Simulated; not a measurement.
# Two-dimensional strain map in TlHg

Theory: DFT PBEsol, scalar-relativistic, plane waves, PAW. Cutoff 420 eV, Γ-centred 14×14×14 k-points, Gaussian smearing of 0.15 eV. Spin–orbit coupling is left out, which can shift energies with elements as heavy as these. No spin polarisation. Energies are free energies at this smearing, counted from the undisturbed cell; pressure is positive in compression.

The starting cell (as given, not relaxed at this level; it stands at 1.1 GPa, and it needn't be the usual structure):

```
Tl Hg
1.0
     3.71500    0.00000    0.00000
     0.00000    3.71500    0.00000
     0.00000    0.00000    3.71500
Tl Hg
1 1
Direct
  0.50000 0.50000 0.50000
  0.00000 0.00000 0.00000
```

The cell is strained by p along both x and y and by q along z, fractional coordinates fixed. Points are written (p, q).

Energy above the undisturbed cell in meV/atom (a dash: not computed):

```csv
p \ q,-0.080,0.000,0.080
-0.080,?,145.6,46.3
0.000,41.0,0.0,4.4
0.080,?,38.3,–
```

**Question.** Fill in the withheld energies.

**Answer.** (-0.080, -0.080): 341.0; (0.080, -0.080): 2.3.

Time and hardware: 8 of the runs behind this (PBEsol single point; inputs of 2 atoms) took 5.8 to 20 s of wall time each (median 12 s), on one thread (processor not recorded). The program was a development build.
